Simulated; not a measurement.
Rb2SnHgTe4:
Space group I-42m (No. 121); a = 8.9323 Å, b = 8.9323 Å, c = 7.5001 Å, α = 90.00°, β = 90.00°, γ = 90.00°

```csv
atom,site,symmetry,x,y,z
Rb,4c,222.,0.0000,0.5000,0.0000
Sn,2b,-42m,0.0000,0.0000,0.5000
Hg,2a,-42m,0.0000,0.0000,0.0000
Te,8i,..m,0.3307,0.3307,0.2375
```
(The calculation used a cell of 8 atoms; values per cell refer to that cell.)

This is the r²SCAN-relaxed structure.

### Question
All from r²SCAN in a plane-wave PAW code, unless another level is named. Give the Bader charges.

### Answer
Rb +0.79, Sn +0.83, Hg +0.20, Te -0.65 e.

The workflow started from a Materials Project entry (that database holds measured and hypothetical structures alike); the Crystallography Open Database files this formula in space group No. 121, but the cells were not matched. Its standing as an ambient phase is unchecked. The r²SCAN relaxation kept the symmetry of its start; whether a distortion lowers the energy is not shown. Scalar-relativistic: spin–orbit coupling is off unless named, which matters more the heavier the elements.

Potentials: the later of the program's two PAW sets.
